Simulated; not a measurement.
Input:

Si₃N₄:
```yaml
crystal:
  lattice:
    - [7.57356, 0.00000, 0.00000]
    - [-3.78678, 6.55890, 0.00000]
    - [0.00000, 0.00000, 2.89149]
  atoms:
    - { symbol: Si, position: [0.17384, 0.76746, 0.25000] }
    - { symbol: Si, position: [0.40637, 0.17384, 0.75000] }
    - { symbol: Si, position: [0.23254, 0.40637, 0.25000] }
    - { symbol: Si, position: [0.82616, 0.23254, 0.75000] }
    - { symbol: Si, position: [0.59363, 0.82616, 0.25000] }
    - { symbol: Si, position: [0.76746, 0.59363, 0.75000] }
    - { symbol: N, position: [0.33333, 0.66667, 0.25000] }
    - { symbol: N, position: [0.66667, 0.33333, 0.75000] }
    - { symbol: N, position: [0.33013, 0.02951, 0.25000] }
    - { symbol: N, position: [0.30061, 0.33013, 0.75000] }
    - { symbol: N, position: [0.97049, 0.30061, 0.25000] }
    - { symbol: N, position: [0.66987, 0.97049, 0.75000] }
    - { symbol: N, position: [0.69939, 0.66987, 0.25000] }
    - { symbol: N, position: [0.02951, 0.69939, 0.75000] }
```

This is the LDA-relaxed structure.

All from the unnamed program at the LDA level (PAW), unless another level is named.

Give the Born charges (a third of the trace).

Si +3.37, N -2.55 to -2.52 e.

Next, the electronic dielectric constant ε∞ (DFPT)?

4.24 (xx = yy), 4.31 (zz).

Give the static dielectric constant ε0 (ions relaxed, cell fixed).

8.16 (xx = yy), 8.13 (zz).

Space group P6_3/m. The cell was relaxed with LDA under the symmetry of its start; phonons on a q-mesh show no instability.

Potentials: the later of the program's two PAW sets.
